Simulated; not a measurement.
# Data sheet: AlCo (DFT)

AlCo:
```
CELL_PARAMETERS angstrom
      2.84169     0.00000     0.00000
      0.00000     2.84169     0.00000
      0.00000     0.00000     5.61281
ATOMIC_POSITIONS crystal
  Al 0.00000 0.00000 0.75000
  Co 0.50000 0.50000 0.00000
  Al 0.00000 0.00000 0.25000
  Co 0.50000 0.50000 0.50000
```
The run is spin-polarised; directions of the spins, atom by atom: 0 ↑ 0 ↓.

Space group P4/mmm (No. 123), nearly CsCl type; conventional cell a = 2.8417 Å, b = 2.8417 Å, c = 2.8064 Å, α = 90.00°, β = 90.00°, γ = 90.00°.

Method: r²SCAN (plane waves, PAW). Structure relaxed to zero pressure with the same functional. Other levels are named where they apply.

### Cell and energy

```
Quantity                                                      Result
-----------------------------------------------------  -------------
Volume per atom                                             11.33 Å³
Density                                                   6.30 g/cm³
Formation energy from the elements (no fitted shifts)  -0.54 eV/atom
```

### Electronic structure

```
Item                                                                        Result
------------------------------------  --------------------------------------------
Electronic character                                             metallic (no gap)
Density of states at the Fermi level  0.30 states/eV per atom (mean over ±0.08 eV)
```

### Magnetism

```
Quantity                   Result
--------------  -----------------
Magnetic order  antiferromagnetic
Net moment       0.00 μB per atom
```

### Mechanics

```
Property                              Value
----------------------------------  -------
Bulk modulus (Birch–Murnaghan fit)  182 GPa
Pressure derivative B′                  4.8
```

### Charges

```
Property                      Value
-------------  --------------------
Bader charges  Al +2.04, Co -2.04 e
```

The cell lies within 0.08 Å of space group Pm-3m (CsCl type), so the lower symmetry may be a remainder of the relaxation or due to the spin order. The cell was relaxed with r²SCAN under the symmetry of its start, as lowered by the spin order. Magnetic state: antiferromagnetic, chosen from 3 collinear starts compared on coarse meshes (ties went to the first, and starts can fall back to one state), not a proven ground state. Other orbital occupations within this spin state were not tried. Real, well-ordered AlCo is cubic and has no magnetic order, so the antiferromagnetism here is a miss of r²SCAN: for itinerant 3d metals, meta-GGAs of the SCAN family are commonly reported to give too large moments. Point labels and valley counts follow the cell and symmetry of the run, lower than the named group. Axis ratios of metals converge slowly with the k-mesh, so a and c are less sure than the volume. The references are the lowest solids computed at this level, not always the standard phases.

Potentials: the later of the program's two PAW sets.
